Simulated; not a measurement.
With PBE (plane waves, PAW), MgTe in the NiAs type structure (P6_3/mmc) relaxes to a = 4.232 Å, c = 6.882 Å. Mg has 6 nearest neighbours from 2.99 Å (octahedral); Te has 6 nearest neighbours from 2.99 Å (trigonal prismatic). Its formation energy from the elements is -80 kJ/mol of atoms, with no fitted shifts.

The Kohn–Sham gap is 0.84 eV (indirect). The valence maximum lies at Γ and the conduction minimum at K (2 equivalent valleys). Electrons at the band edge weigh 0.23, 0.32, 0.32 mₑ (principal values). The hole mass is 0.10, 2.2, 2.2 mₑ (principal values).

An equation-of-state fit gives a bulk modulus of 46.2 GPa.

The cell is a constructed one: a structure type filled with these elements; the Crystallography Open Database copy checked does not list it. COD files the formula under space group No. 186, so this cell is another polymorph or a model. Whether it is the stable phase at ambient conditions was not checked. The cell was relaxed with PBE under the symmetry of its start; whether a distortion lowers the energy is not shown. The references are the lowest solids computed at this level, not always the standard phases. Spin–orbit coupling is left out wherever it is not named.

Potentials: the later of the program's two PAW sets.
